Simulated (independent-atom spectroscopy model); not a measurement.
Calculated for a thin film: kinematic factor at the mean atomic weight, Rutherford cross section in the laboratory frame with L'Ecuyer screening, area = atoms × cross section. Energy loss, isotope splitting and nuclear resonances are left out, resolution is ideal, and atoms about as light as the ion give no peak. Conditions: 1.5 MeV ⁴He ions, scattering angle 170°.

Q: Which composition gives this spectrum?

```
energy (keV)  relative intensity
         642                 5.1
         998                 2.4
        1368               100.0
```

In this model the signal per atom, relative to the largest, is 0.0154 for the peak at 642, 0.0734 for the peak at 998, 1.00 for the peak at 1368.

A. KYb₂F₇
B. K₂Yb₃F₁₀
C. K₂Yb₂F₁₁
D. KYb₃F₁₀

A: D. Assignments: 642 F, 998 K, 1368 Yb. Intensity over signal per atom gives F 5.1/0.0154 ≈ 330, K 2.4/0.0734 ≈ 33, Yb 100.0/1.00 ≈ 100, in the ratio 10 : 1 : 3.
